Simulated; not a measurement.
SrF$_{2}$ (fluorite, Fm-3m) under volume change, the unnamed program at the PBE level (PAW), scaled uniformly.

```tsv
V (Å³/atom)	E − E(relaxed) (meV/atom)	P (GPa)	gap on the k-mesh (eV)
15.239	[?]	[?]	[?]
15.742	[?]	[?]	[?]
16.244	3.3	2.10	6.95
16.746	0.0	-0.01	6.78
17.249	2.9	-1.79	6.63
17.751	10.9	-3.29	6.48
18.254	23.3	-4.57	6.33
```

Task: Complete the blanks.

Result: 
- 15.742, E − E(relaxed) (meV/atom): 13.6
- 15.742, P (GPa): 4.60
- 15.742, gap on the k-mesh (eV): 7.13
- 15.239, E − E(relaxed) (meV/atom): 32.6
- 15.239, P (GPa): 7.56
- 15.239, gap on the k-mesh (eV): 7.31

Task: What does a third-order Birch–Murnaghan fit give for V₀, B₀ and B′?

Result: V₀ = 16.74 Å³/atom, B₀ = 64.6 GPa, B′ = 4.6.

Task: How does the gap respond to pressure near equilibrium?

Result: dE_g/d ln V ≈ -5.4 eV, so dE_g/dP = −(dE_g/d ln V)/B₀ ≈ 84 meV/GPa (for the gap sampled on this mesh).

The cell was relaxed with PBE under the symmetry of its start; phonons on a q-mesh show no instability. Scalar-relativistic: spin–orbit coupling is off unless named, which matters more the heavier the elements.

Potentials: the later of the program's two PAW sets.
